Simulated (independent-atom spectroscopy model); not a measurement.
## X-ray reflectivity of Ru / Al₂O₃

Model calculation of the specular X-ray reflectivity by Parratt recursion with Névot-Croce roughness and Henke factors; no beam divergence or background; θ is the grazing angle of incidence, not 2θ. Photon energy 8047.8 eV; layers from the top.

```csv
layer,density (g/cm³),thickness (nm),roughness of its top (nm)
Ru,12.35,5.9,0.54
Al₂O₃,3.95,substrate,0.5
```

(θ (°), log₁₀ R): (0.100, -0.01), (0.150, -0.02), (0.200, -0.03), (0.250, -0.05), (0.300, -0.10), (0.350, -0.17), (0.400, -0.26), (0.450, -0.37), (0.500, -0.51), (0.550, -0.68), (0.600, -0.89), (0.650, -1.14), (0.700, -1.44), (0.750, -1.80), (0.800, -2.25), (0.850, -2.83), (0.900, -3.21), (0.950, -2.95), (1.000, -2.71), (1.050, -2.59), (1.100, -2.55), (1.150, -2.57), (1.200, -2.64), (1.250, -2.75), (1.300, -2.90), (1.350, -3.09), (1.400, -3.34), (1.450, -3.67), (1.500, -4.11), (1.550, -4.69), (1.600, -4.78), (1.650, -4.40), (1.700, -4.15), (1.750, -4.02), (1.800, -3.97), (1.850, -3.96), (1.900, -4.01), (1.950, -4.09), (2.000, -4.22), (2.050, -4.39)

The reflectivity stays below one half from 0.45° on. Away from its ends the grid shows 2 minima deeper than 0.02 in log₁₀ R, and log₁₀ R is -4.4 at 2.05°.
